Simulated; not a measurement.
# Does relaxation matter for the field gradients of InSe?

Start: a Materials Project structure (computed, not necessarily an observed phase), atoms as given.

Space group P6_3/mmc (No. 194); a = 4.0417, c = 17.4284 Å, γ = 120.00°.

```
site  Wyckoff  site symmetry       x       y       z
  In       4f            3m.  0.3333  0.6667  0.3303
  Se       4f            3m.  0.3333  0.6667  0.5973
```

One atom of each set is listed.

Computed with an electronic-structure code: DFT, PBE, plane waves and PAW, scalar-relativistic, 420 eV cutoff, Γ-centred 9×9×2 k-points, Fermi–Dirac smearing 0.05 eV.

The largest force at the start is 0.20 eV/Å. Relaxing the ions at fixed cell moves them by 0.035 Å at most (atom 6, Se) and 0.025 Å rms. End positions:

In (0.3333, 0.6667, 0.3306)
Se (0.3333, 0.6667, 0.5953)

| site | moved (Å) | first shell before | first shell after | V_zz before (10²¹ V/m²) | η before |
| --- | --- | --- | --- | --- | --- |
| In | 0.006 | 3 Se at 2.65 Å; also 1 In at 2.80 Å | 3 Se at 2.67 Å; also 1 In at 2.81 Å | -10.81 | 0.00 |
| Se | 0.035 | 3 In at 2.65 Å | 3 In at 2.67 Å | -7.96 | 0.00 |

Question: How do the gradients change?

Answer: 

| site | V_zz after | η after | change of V_zz |
| --- | --- | --- | --- |
| In | -10.76 | 0.00 | +0.05 |
| Se | -6.64 | 0.00 | +1.32 |

The largest change of V_zz is on Se, from -7.96 to -6.64. In per cent, |V_zz| changes by 0 on In, -17 on Se (all sites that start above 0.5).

Without spin–orbit coupling (the program notes it for In) the gradients can shift by some per cent, and by up to a factor of two, as the program warns.

Of two timed runs behind this (inputs of 8 atoms), the shorter took 29 s of wall time and the longer 58 s, on one thread of Arm Neoverse V2. Launch command: `dft run input.yaml --threads 1 --pin off --max-ram 3072MiB --backend cpu --events-out ev --progress --plain --runs-dir out`. The hosts were shared, so the times are rough. The program was a development build.
